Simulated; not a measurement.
# Zr3Pb: what symmetry allows forces and stress to be

```yaml
crystal:
  lattice:
    - [-2.18947, 2.17125, 4.74046]
    - [2.17125, -2.18947, 4.74046]
    - [2.14562, 2.14562, -4.74875]
  atoms:
    - { symbol: Zr, position: [0.70490, 0.28608, 0.48029] }
    - { symbol: Zr, position: [0.28608, 0.70490, 0.48029] }
    - { symbol: Zr, position: [0.50438, 0.50438, 0.05811] }
    - { symbol: Pb, position: [0.00464, 0.00464, 0.98132] }
```

These are results of DFT PBE, scalar-relativistic, plane waves, PAW, not measurements.

Settings: cutoff 420 eV, Γ-centred mesh 10×10×12 on the computed 4-atom cell, Gaussian smearing of 0.10 eV; no spin polarisation.

This distorted cell has space group Cm, with 2 operations.

**Question.** Without a calculation: in which directions can each atom feel a force?

**Answer.** A force must be left unchanged by every operation that keeps its atom in place, so it lies in the space that those operations leave fixed. Atoms that the group maps onto each other feel forces of one size.
```json
{"atom": "Zr1", "site symmetry": "1", "operations at the site": "1", "equivalent to atom": "1", "allowed force (Cartesian)": "any direction"}
{"atom": "Zr2", "site symmetry": "1", "operations at the site": "1", "equivalent to atom": "1", "allowed force (Cartesian)": "any direction"}
{"atom": "Zr3", "site symmetry": "m", "operations at the site": "2", "equivalent to atom": "3", "allowed force (Cartesian)": "in the plane normal to (-0.71, 0.71, 0.00)"}
{"atom": "Pb4", "site symmetry": "m", "operations at the site": "2", "equivalent to atom": "4", "allowed force (Cartesian)": "in the plane normal to (-0.71, 0.71, 0.00)"}
```

That leaves 7 independent force components of 12, tied by 2 conditions that the forces sum to zero, so 5 remain. A relaxation in this cell that keeps the symmetry moves the atoms in these directions alone.

**Question.** And the stress tensor?

**Answer.** It must be invariant under the point group, which leaves 4 independent components: xx = yy, yz = xz.

**Question.** Do the computed values obey this?

**Answer.** Yes. Forces (eV/Å):
```
Zr1 -1.791  3.177 -0.900
Zr2  3.177 -1.791 -0.900
Zr3 -2.311 -2.311  2.354
Pb4  0.925  0.925 -0.553
```

Stress (GPa, compression positive, xx yy zz yz xz xy): 11.25 11.25 10.17 -0.41 -0.41 0.82. The program imposes the same operations on density, forces and stress, so this confirms the analysis and is no independent test of the calculation.

Spin–orbit coupling is left out, which can shift energies with elements as heavy as these.

The PBE single point behind this (4 atoms in its input) took 72 s of wall time on one thread (processor not recorded). The program was a development build.
